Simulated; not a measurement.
## ZnRh (Pm-3m): the size of the finite step

```yaml
crystal:
  lattice:
    - [2.97395, 0.00000, 0.00000]
    - [0.00000, 2.97395, 0.00000]
    - [0.00000, 0.00000, 2.97395]
  atoms:
    - { symbol: Zn, position: [0.50000, 0.50000, 0.50000] }
    - { symbol: Rh, position: [0.00000, 0.00000, 0.00000] }
```

Level of theory, where no other is named: PBEsol, PAW on the program's default frozen-core files (fitted under PBE), scalar-relativistic. k mesh 16×16×16, strains of ±0.008, Fermi-Dirac smearing of 0.100 eV, cutoff 420 eV. The cell was relaxed by PAW under this functional. The structure is one entry of a database and needn't be the stable phase.

Task: Elastic constants come from stresses at strains of ±0.008 (two-point stencil): C11 = 261.4, C12 = 168.3, C44 = 119.8 GPa. What does an amplitude of 0.0002 give?

Result: C11 = 261.8, C12 = 168.4, C44 = 119.8 GPa. Nothing moves by 1 %. Steps under 0.001 aren't safe in general, since the basis can change from cell to cell and the noise grows as 1/δ.

Limits of these numbers: frozen-core PAW files fitted under PBE, their cores solved anew for the functional of the run; responses of metals move with mesh and smearing.

Of two timed runs behind this (PBEsol elastic-constant; inputs of 2 atoms), the shorter needed 30 s of wall time and the longer 32 s, on one thread of Intel Xeon 6975P-C (Granite Rapids). The hosts were shared with other jobs. The program was a development build.
